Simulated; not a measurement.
## AuCu3-type PaAu₃

The computed numbers are results of PBEsol, scalar-relativistic (collinear spin) in a plane-wave PAW code at 420 eV, Γ-centred 8×8×8 mesh, 0.05 eV Gaussian smearing. The datasets are the program's generated set soft_2.

```
Pa Au
1.0
     4.33857    0.00000    0.00000
     0.00000    4.33857    0.00000
     0.00000    0.00000    4.33857
Pa Au
1 3
Direct
  0.00000 0.00000 0.00000
  0.00000 0.50000 0.50000
  0.50000 0.50000 0.00000
  0.50000 0.00000 0.50000
```

The start was a prototype's sites filled with these elements, not a measured cell.

Magnetic state: ferromagnetic, site spin moments Pa 0.47 μB.

Cell and atoms are those of this level's equilibrium.

The cell has space group Pm-3m (read at 0.01 Å). In it the stress is 0.03, 0.03, 0.03, 0.00, 0.00, 0.00 GPa and the largest force component 0.000 eV/Å. Each change below starts from this cell, without further relaxation. Stress is in GPa, positive in compression, in the order xx, yy, zz, yz, xz, xy; energies are counted from the cell above and are free energies with the smearing's entropy, which match forces and stress in a metal.

Problem. One atom was moved along a Cartesian axis, and these forces appeared. Which atom, and about how far?
```
atom  Fx (eV/Å)     Fy      Fz
 Pa1      0.000  0.000   0.061
 Au2      0.000  0.000  -0.067
 Au3      0.000  0.000   0.021
 Au4      0.000  0.000  -0.015
```

Solution. Atom 2 (Au) is moved by 0.02 Å along z; the energy changes by 0.7 meV per cell.

Problem. What stress follows from an engineering strain of 2 % in yz, atoms carried along?

Solution. 0.05, 0.05, 0.05, -0.52, 0.00, 0.00 GPa; the energy changes by 2.7 meV per cell.
The change of the stress over the strain gives a clamped-atom stiffness of about 26 GPa for this component.
In a harmonic crystal the energy would rise by V(½Cε² − σ₀ε), with σ₀ the stress of the unstrained cell, = 2.7 meV, which matches.

No spin–orbit coupling, a notable omission for heavy elements. The run wasn't fully tested for a lower electronic state. Site moments are of spin, integrated over atomic spheres. No antiparallel order was tried.

Run times: 3 timed runs behind this (inputs of 4 atoms) took 13 to 30 s of wall time each, on 4 threads (processor not recorded). The program was a development build.
